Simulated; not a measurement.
MnSe (I-4m2), the program, DFT, PBE, all-electron LAPW, scalar-relativistic.

Command: `dft run input.yaml --threads 2 --pin off --max-ram 4096MiB --backend cpu --events-out ev --progress --plain --runs-dir out`

```yaml
crystal:
  lattice:
    - [0.0, 2.9682, 2.8813293501]
    - [2.8813293501, 0.0, 2.8813293501]
    - [2.8813293501, 2.9682, 0.0]
  atoms:
    - { symbol: Mn, position: [0.0, 0.0, 0.0], spin: 4.2 }
    - { symbol: Se, position: [0.25, 0.25, 0.25] }
magnetization:
  spin_polarized: true
kpoints:
  mp_grid: { grid: [11, 11, 11] }
scf:
  occupations: { method: fermi_dirac, width: 0.05 }
  lower_state_search: "off"
hamiltonian:
  xc: pbe
  pseudopotentials: { kind: all_electron, lapw: { basis_error: 0.0005 } }
output:
  forces: true
  stress: true
  eigenvalues: true
  eigenstates:
    nscf_kmesh: { grid: [11, 11, 11] }
    top_band: c34
    magnetocrystalline_anisotropy: {}
```

Question: How does this run end?

Answer: The input was rejected before any iteration. The one-run force-theorem output is served on PAW, not on LAPW.
```
Error: hamiltonian.pseudopotentials.kind: all_electron, on LAPW, beside a feature not built for it (output.eigenstates.paw_projections: true / output.eigenstates.exchange_field: true / output.eigenstates.exchange_couplings / output.eigenstates.magnetocrystalline_anisotropy; output.eigenstates.magnetocrystalline_anisotropy) — this kind: all_electron run is on LAPW (the input types lapw, or this build lists no dataset of some species for it), which doesn't serve the settings named, or a reason given rules them out; change or remove each, or, where each species has a listed dataset, leave lapw and dirac_shells out and run without spin–orbit coupling, or set another kind (and leave the keys of all_electron out)
```

The run behind this (2 atoms in its input) lasted 0.1 s of wall time on 2 threads of Intel Xeon 6975P-C (Granite Rapids), with a peak memory of 0.076 GiB. The host was shared, so the time is rough. The program was a development build.
